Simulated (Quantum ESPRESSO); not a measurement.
Quadrupole interaction in SiS2

```
CELL_PARAMETERS angstrom
     -2.77962     2.77962     4.33698
      2.77962    -2.77962     4.33698
      2.77962     2.77962    -4.33698
ATOMIC_POSITIONS crystal
  Si 0.75000 0.25000 0.50000
  Si 0.00000 0.00000 0.00000
  S  0.09201 0.12500 0.46701
  S  0.87500 0.34201 0.96701
  S  0.65799 0.62500 0.53299
  S  0.37500 0.90799 0.03299
```
The cell comes from the Materials Project (a computed structure). It is SiS2 in I-42d; whether this form has been observed was not checked. Stability against distortions was not tested. Forces on the atoms reach 0.22 eV/Å at this level.

Computed: field gradients by PBE PAW (JTH datasets; density from pw.x of a modified build of Quantum ESPRESSO, gradients reconstructed from it by a script), 20 Ha, k-mesh 6×6×6 through Γ.

```tsv
site	site symmetry	Vzz (10²¹ V/m²)	η_Q	∣C_Q∣ (MHz)
Si (atoms 1, 2)	-4	0.74	0.00	–
S (atoms 3, 4, 5, 6)	2	-13.20	0.85	21.6 (³³S)
```

Quadrupole moments taken as inputs (sizes, barn, from the tables of PySCF and pymatgen): ³³S 0.0678.

Principal values are ordered |Vxx| ≤ |Vyy| ≤ |Vzz|, η = (Vxx − Vyy)/Vzz, and C_Q = eQVzz/h is given by its size. Cores are frozen. Against all-electron runs on small test molecules, this scheme's |Vzz| missed by −6 % on Si, −3 % on S.
